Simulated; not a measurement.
This Ti₃WC₄ structure is the end of a relaxation. The cell was found from a structure generator's guess, not taken from experiment.

All numbers below come from DFT PBE, scalar-relativistic, plane waves, PAW. Cutoff 420 eV, Γ-centred mesh, Gaussian smearing, no spin polarisation.

```
Ti W C
1.0
     4.33210    0.00000    0.00000
     0.00000    4.33210    0.00000
     0.00000    0.00000    4.33210
Ti W C
3 1 4
Cartesian
  2.1660 0.0000 2.1660
  2.1660 2.1660 0.0000
  0.0000 2.1660 2.1660
  0.0000 0.0000 0.0000
  0.0000 2.1660 0.0000
  2.1660 2.1660 2.1660
  0.0000 0.0000 2.1660
  2.1660 0.0000 0.0000
```

The zero of energy is the elements' standard structures at the same level; no fitted shifts are applied.

(1) What space group does it have?

(2) What is its formation energy per atom?

(3) Is it a metal?

## Answers

(1) Pm-3m (No. 221), with Ti and W ordered on rock salt sites. Conventional cell: a = 4.332 Å. Around Ti lie 6 C at 2.17 Å, 4 W at 3.06 Å and 8 Ti at 3.06 Å; W has 6 C at 2.17 Å and 12 Ti at 3.06 Å; C on a site of symmetry 4/mmm has 2 W at 2.17 Å and 4 Ti at 2.17 Å; C on a site of symmetry m-3m has 6 Ti at 2.17 Å.

(2) −0.67 eV/atom. It lies below the elements, which doesn't yet make it stable against other compounds or structures.

(3) Yes, bands cross the Fermi level on the 10×10×10 mesh.

The last run used a 10×10×10 mesh for its 8-atom cell and Gaussian smearing of 0.10 eV. Spin–orbit coupling, which can matter for W, is left out. The reference form of C is held partly by dispersion forces, which this level lacks. A later test with randomly moved atoms came back to the same energy, though modes that don't fit the test's cell weren't probed.

Wall-clock times with 8 atoms in the input, where recorded: PBE single point (2 runs), 0.8 to 2.9 s each; PBE cell relaxation, 6 s. They ran on 4 threads of AMD EPYC 7R43 (Zen 3). Launch command: `dft run input.yaml --threads 4 --pin off --max-ram 8192MiB --backend cpu --events-out ev --progress --plain --runs-dir out`. This isn't a like-for-like benchmark. The hosts were shared with other jobs. The program was a development build.
